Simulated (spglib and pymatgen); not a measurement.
LiIn: one structure

A powder of LiIn is cubic.

Simulated powder pattern, Mo Kα, λ = 0.71073 Å (kinematic, ideal powder, no thermal factors, no anomalous dispersion; the 18 strongest lines at most, above 1 %, up to 2θ = 45°):

| 2θ (°) | I/Imax (%) |
|---|---|
| 10.36 | 95 |
| 16.96 | 100 |
| 19.92 | 54 |
| 24.08 | 19 |
| 26.28 | 24 |
| 29.60 | 39 |
| 31.44 | 18 |
| 34.31 | 12 |
| 35.94 | 17 |
| 38.51 | 16 |
| 39.99 | 6.1 |
| 42.36 | 3.9 |
| 43.73 | 8.9 |

### Question
Assign Miller indices and find the cell.

### Answer
With 1/d² = (h² + k² + l²)/a², the values of sin²θ stand in the ratios 3 : 8 : 11 : 16 : 19 : 24 : 27 : 32 : 35 : 40 : 43 : 48 : 51. Centring F, a = b = c = 6.815 Å, α = β = γ = 90.00°. Lines: 10.36° (111), 16.96° (220), 19.92° (311), 24.08° (400), 26.28° (331), 29.60° (422), 31.44° (511)+(333), 34.31° (440), 35.94° (531), 38.51° (620), 39.99° (533), 42.36° (444), 43.73° (711)+(551). The structure behind the pattern has space group Fd-3m, origin choice 1 (No. 227); the lines alone need not fix it.

Structure: Materials Project mp-22460, relaxed with DFT. (spglib and pymatgen; tolerance 0.01 Å.)
